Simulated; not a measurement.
Mg₄Te₃Se in space group P-4m2 (No. 115; Pearson symbol tP8) at seven volumes, DFT-r²SCAN with PAW potentials, shape and atoms relaxed at each. One row is withheld.

| V (Å³/atom) | P (GPa) | gap on the k-mesh (eV) |
|---|---|---|
| 28.897 | 4.57 | 2.92 |
| 29.850 | 2.81 | 2.90 |
| 30.803 | ? | ? |
| 31.755 | 0.00 | 2.80 |
| 32.708 | -1.11 | 2.71 |
| 33.661 | -2.07 | 2.62 |
| 34.613 | -2.89 | 2.53 |

Task: Fit the shown pressures and predict the withheld one.

Result: Third-order Birch–Murnaghan: P = (3/2)B₀(x^(7/2) − x^(5/2))[1 + (3/4)(B′ − 4)(x − 1)] with x = (V₀/V)^(2/3). Least squares on the six rows gives V₀ = 31.757 Å³/atom, B₀ = 39.98 GPa, B′ = 4.06. At V = 30.803, x = 1.0205 and P = 1.30 GPa. The run itself gave 1.30 GPa.

Task: Do the same for the gap.

Result: A parabola in y = ln(V/V₀) gives E_g = 2.79 + (-2.3)y + (-10)y² eV; at y = -0.0305 that is 2.85 eV. The run gave 2.86 eV.

The first step of the workflow began from a Materials Project structure, measured or hypothetical; the Crystallography Open Database copy checked does not list it. Whether it is the stable phase at ambient conditions was not checked. The r²SCAN relaxation kept the symmetry of its start; its stability against distortions is not shown here. Spin–orbit coupling is left out wherever it is not named.

Potentials: the later of the program's two PAW sets.
